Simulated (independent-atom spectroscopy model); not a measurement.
# X-ray fluorescence of AlIn₃Cu₄Se₈

Material: AlIn₃Cu₄Se₈, density 5.297 g/cm³ (from a DFT-relaxed cell). Simulated primary fluorescence of a thick homogeneous sample (Sherman equation, xraylib cascade cross sections); no secondary enhancement or detector response. Only a fixed set of main lines is modelled (Kα, Kβ; from Sc Lℓ, Lη, Lα, Lβ1-4,6,15, Lγ1-3; from Gd Mα and Mβ, which are rough), and Siegbahn partners within 80 eV are merged at their weighted mean. Lines under 1 keV or 0.3 % are left out.

Conditions: 12 keV photons, incidence 30°, take-off 60° from the surface.

| energy (keV) | assignment | relative intensity | depth (μm) |
| --- | --- | --- | --- |
| 3.286 | In Lα1,2 | 1.8 | 2.0 |
| 3.487 | In Lβ1 | 0.87 | 2.3 |
| 3.559 | In Lβ3,4 | 0.36 | 2.4 |
| 8.041 | Cu Kα1,2 | 100.0 | 7.2 |
| 8.905 | Cu Kβ1,3 | 15.3 | 8.3 |

The depth is the 1/e sampling depth of each line in this geometry.

Q: How do the shares of the listed intensity compare with the atomic fractions?

A: Cu: 97.5 % of the intensity, 25.0 % of the atoms; In: 2.5 % of the intensity, 18.8 % of the atoms. Excitation, fluorescence yield and absorption in the matrix differ from line to line. No peak is listed for Al, Se (not excited, outside the range or under the cut).
